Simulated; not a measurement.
AlCr$_{2}$C:
```cif
data_C2Al2Cr4
_chemical_formula_sum 'Al2 Cr4 C2'
_space_group_name_H-M_alt 'P63/mmc'
_space_group_IT_number 194
_space_group_name_Hall '-P 6c 2c'
_cell_length_a 2.79108
_cell_length_b 2.79108
_cell_length_c 12.47316
_cell_angle_alpha 90.000
_cell_angle_beta 90.000
_cell_angle_gamma 120.000
loop_
_atom_site_label
_atom_site_type_symbol
_atom_site_symmetry_multiplicity
_atom_site_Wyckoff_symbol
_atom_site_fract_x
_atom_site_fract_y
_atom_site_fract_z
_atom_site_occupancy
Al1 Al 2 d 0.66667 0.33333 0.25000 1
Cr1 Cr 4 f 0.33333 0.66667 0.08462 1
C1 C 2 a 0.00000 0.00000 0.00000 1
```

Relaxed with LDA.

### Question
Decompose the optical modes at the zone centre into irreducible representations, and say which are infrared and Raman allowed.

### Answer
Point group 6/mmm: Γ_opt = A1g + 2A2u + 2B1g + 2B2u + E1g + 2E1u + 2E2g + 2E2u. Infrared: A2u, E1u. Raman: A1g, E1g, E2g.

### Question
Assign frequencies (DFPT, LDA in a plane-wave PAW code).

### Answer
E2u 102, E2g 166, B2u 171, E1u 195, B1g 274, E1g 276, E2g 282, A2u 357, A1g 371, B1g 397, E1u 708, E2u 710, B2u 711, A2u 711 cm⁻¹.

Subscripts of B labels follow the axes of the standard setting.

Space group P6_3/mmc. The LDA relaxation kept the symmetry of its start; of distortions, only those at the zone centre were tested. No spin polarisation was allowed. As this level gives no gap, phonon frequencies hold no LO–TO term and depend on the k-mesh and smearing (Fermi–Dirac, 0.1 eV here).

Potentials: the later of the program's two PAW sets.
